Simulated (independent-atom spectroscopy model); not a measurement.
## X-ray reflectivity of Cu / Si

Simulated: specular X-ray reflectivity by Parratt recursion with Névot-Croce roughness and Henke factors; no beam divergence or background; θ is the grazing angle of incidence, not 2θ. Photon energy 8047.8 eV; layers from the top.

```csv
layer,density (g/cm³),thickness (nm),roughness of its top (nm)
Cu,8.52,9.18,0.66
Si,2.33,substrate,0.31
```

| θ (°) | log₁₀ R |
| --- | --- |
| 0.1 | -0.01 |
| 0.15 | -0.01 |
| 0.2 | -0.01 |
| 0.25 | -0.04 |
| 0.3 | -0.09 |
| 0.35 | -0.17 |
| 0.4 | -0.31 |
| 0.45 | -0.56 |
| 0.5 | -0.96 |
| 0.55 | -1.57 |
| 0.6 | -2.68 |
| 0.65 | -2.64 |
| 0.7 | -2.13 |
| 0.75 | -2.00 |
| 0.8 | -2.04 |
| 0.85 | -2.19 |
| 0.9 | -2.46 |
| 0.95 | -2.89 |
| 1 | -3.70 |
| 1.05 | -4.78 |
| 1.1 | -3.53 |
| 1.15 | -3.19 |
| 1.2 | -3.08 |
| 1.25 | -3.10 |
| 1.3 | -3.22 |
| 1.35 | -3.45 |
| 1.4 | -3.83 |
| 1.45 | -4.45 |
| 1.5 | -5.08 |
| 1.55 | -4.44 |
| 1.6 | -4.10 |
| 1.65 | -3.96 |
| 1.7 | -3.94 |
| 1.75 | -4.02 |
| 1.8 | -4.19 |
| 1.85 | -4.45 |
| 1.9 | -4.80 |
| 1.95 | -5.09 |
| 2 | -5.03 |
| 2.05 | -4.84 |
| 2.1 | -4.71 |
| 2.15 | -4.68 |
| 2.2 | -4.72 |
| 2.25 | -4.83 |
| 2.3 | -4.99 |
| 2.35 | -5.18 |
| 2.4 | -5.35 |
| 2.45 | -5.41 |
| 2.5 | -5.38 |
| 2.55 | -5.34 |
| 2.6 | -5.32 |
| 2.65 | -5.35 |
| 2.7 | -5.41 |
| 2.75 | -5.51 |
| 2.8 | -5.62 |
| 2.85 | -5.73 |
| 2.9 | -5.80 |
| 2.95 | -5.84 |
| 3 | -5.86 |
| 3.05 | -5.88 |

The reflectivity stays below one half from 0.4° on. Away from its ends the grid shows 5 minima deeper than 0.02 in log₁₀ R, and log₁₀ R is -5.9 at 3.05°.
